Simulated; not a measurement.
KNbO₃ (space group Amm2)

```xyz
5
Lattice="3.9617 0.0000 0.0000 0.0000 2.8423 2.8515 0.0000 -2.8423 2.8515" Properties=species:S:1:pos:R:3 pbc="T T T"
K      1.9809     0.0000     2.9233
Nb     0.0000     0.0000     0.0008
O      0.0000     1.4334     1.6022
O      0.0000    -1.4334     1.6022
O      1.9809     0.0000     0.1905
```

The volume is varied about the relaxed value V₀ at fixed cell shape. The atoms relax within the cell's symmetry.

All values below come from PBEsol (plane waves to 420 eV, PAW, scalar-relativistic). k mesh 8×8×8 (Γ-centred), Fermi-Dirac smearing 0.05 eV. Energies are smeared free energies. Stress and pressure are positive under compression. With the shape held, the modulus is that of even scaling; a crystal free to change shape is softer. KNbO3 is run without spin polarisation. KNbO3 was relaxed with its symmetry unable to fall. The zero of ΔE is the relaxed starting cell.

```json
[
 {"V (Å³/atom)": "11.559", "ΔE (meV/atom)": "75.5"},
 {"V (Å³/atom)": "11.773", "ΔE (meV/atom)": "50.0"},
 {"V (Å³/atom)": "11.987", "ΔE (meV/atom)": "30.5"},
 {"V (Å³/atom)": "12.201", "ΔE (meV/atom)": "16.3"},
 {"V (Å³/atom)": "12.415", "ΔE (meV/atom)": "6.9"},
 {"V (Å³/atom)": "12.629", "ΔE (meV/atom)": "1.6"},
 {"V (Å³/atom)": "12.843", "ΔE (meV/atom)": "0.0"},
 {"V (Å³/atom)": "13.058", "ΔE (meV/atom)": "1.5"},
 {"V (Å³/atom)": "13.271", "ΔE (meV/atom)": "5.7"},
 {"V (Å³/atom)": "13.486", "ΔE (meV/atom)": "12.3"},
 {"V (Å³/atom)": "13.700", "ΔE (meV/atom)": "21.0"},
 {"V (Å³/atom)": "13.914", "ΔE (meV/atom)": "31.3"},
 {"V (Å³/atom)": "14.128", "ΔE (meV/atom)": "withheld"}
]
```

Problem. Fit a third-order Birch-Murnaghan form (E₀, V₀, B₀, B₀′ free) to the given rows and predict ΔE at V = 14.128.

Solution. Least squares on the 12 given rows: ΔE = E₀ + (9V₀B₀/16)·y²·[2 + (B₀′ − 4)y], y = (V₀/V)^(2/3) − 1, with V₀ = 12.844 Å³/atom, B₀ = 141.0 GPa (160.2 GPa = 1 eV/Å³; the term in eV is multiplied by 1000), B₀′ = 7.30, E₀ = -0.01 meV/atom; root-mean-square residual 0.05 meV/atom. At 14.128 the fit gives 43.3 meV/atom; the calculation gives 43.2 meV/atom, so the extrapolation is off by 0.1 (+0.2 %). For the pressure the fit gives -9.4 GPa against the computed -9.4 GPa.

(A scan under strain: stresses follow from slopes of the energy per volume, elastic moduli from its curvatures.)
